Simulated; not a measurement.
Values for one crystal, relaxed and computed with an electronic-structure code at the LDA level (PAW); other levels are named.

```yaml
volume_per_atom: 11.46 Å³
band_gap: 1.86 eV (indirect)
Formation energy from the elements (no fitted shifts): -3.37 eV/atom
Electron effective mass, band 3 of 3 at the edge: 0.36 along [100], 0.36 along [110], 0.48 along [111] (mₑ)
Electron effective mass, band 2 of 3 at the edge: 0.36 along [100], 0.58 along [110], 0.48 along [111] (mₑ)
valence_band_maximum: at R
Poisson's ratio: 0.24
```

Question: Pick the material that matches.
A. SnO2, rutile
B. SiO2, Pn-3m (Si on 2a, O on 4b)
C. ZrO2, P4_2/nmc (Zr on 2a, O on 4d)
D. SrTiO3, cubic perovskite

Answer: D, SrTiO3, cubic perovskite

Space group Pm-3m (cubic perovskite). The LDA relaxation kept the symmetry of its start. At this level the phase is dynamically unstable (imaginary phonons). The run is not spin-polarised. The references are the lowest solids computed at this level, not always the standard phases (solids in place of the gases). Scalar-relativistic: spin–orbit coupling is off unless named, which matters more the heavier the elements.

Potentials: the earlier of the program's two PAW sets. The files were generated under PBE; for other functionals the program regenerates the frozen cores, and for LDA and PBEsol the local potential too.
